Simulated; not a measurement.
A starting guess for MgF2:

```xyz
6
Lattice="4.6213 0.0000 0.0000 0.0000 4.6213 0.0000 0.0000 0.0000 3.0159" Properties=species:S:1:pos:R:3 pbc="T T T"
Mg     0.0000     0.0000     0.0000
Mg     2.3106     2.3106     1.5079
F      1.3993     1.3993     0.0000
F      0.9113     3.7100     1.5079
F      3.2220     3.2220     0.0000
F      3.7100     0.9113     1.5079
```

Problem. What pressure and largest force component does PBE in a plane-wave PAW code find here?

Solution. 6.2 GPa and 0.04 eV/Å.

Problem. Cell and atoms are relaxed under the start's symmetry. What changes?

Solution. The volume grows by 6.0 % and the energy changes by -12 meV/atom; space group P4_2/mnm. Structure at the end of this first relaxation, on a coarse k-mesh:
```xyz
6
Lattice="4.6979 0.0000 0.0000 0.0000 4.6979 0.0000 0.0000 0.0000 3.0925" Properties=species:S:1:pos:R:3 pbc="T T T"
Mg     0.0000     0.0000     0.0000
Mg     2.3489     2.3489     1.5463
F      1.4261     1.4261     0.0000
F      0.9228     3.7751     1.5463
F      3.2718     3.2718     0.0000
F      3.7751     0.9228     1.5463
```

The cell was relaxed with PBE under the symmetry of its start.

Potentials: the later of the program's two PAW sets.
